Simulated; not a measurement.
VAs$_{4}$Ge$_{2}$:
```xyz
7
Lattice="3.6790 0.0000 0.0000 -1.8395 3.1861 0.0000 0.0000 0.0000 46.0000" Properties=species:S:1:pos:R:3 pbc="T T F"
As     0.0000     2.1241    18.0489
Ge     1.8395     1.0620    19.1905
As     1.8395     1.0620    21.6012
V      0.0000     0.0000    23.0000
As     1.8395     1.0620    24.3988
Ge     1.8395     1.0620    26.8095
As     0.0000     2.1241    27.9511
```
The run is spin-polarised; directions of the spins, atom by atom: 0 0 0 ↑ 0 0 0.
The layer is periodic in x and y and isolated along z.

Relaxed with r²SCAN+D4.

Task: All from r²SCAN+D4 (plane waves, PAW), unless another level is named. Give the electronic character.

Result: metallic.

Task: Predict the work function.

Result: 5.33 eV.

Space group P-6m2 (MA2Z4 (prismatic core, outer Z over the empty site)-type). The layer was typed in or built on a layer type; whether it exists free-standing was not checked. The r²SCAN+D4 relaxation kept the symmetry of its start; its stability against distortions is not shown here. Magnetic state: ferromagnetic, the only order run, not a proven ground state. The cell computed holds one magnetic atom, so no antiferromagnetic order was within reach. Other orbital occupations within this spin state were not tried. A small band overlap can be real or an error of a semilocal functional.

Potentials: the later of the program's two PAW sets.
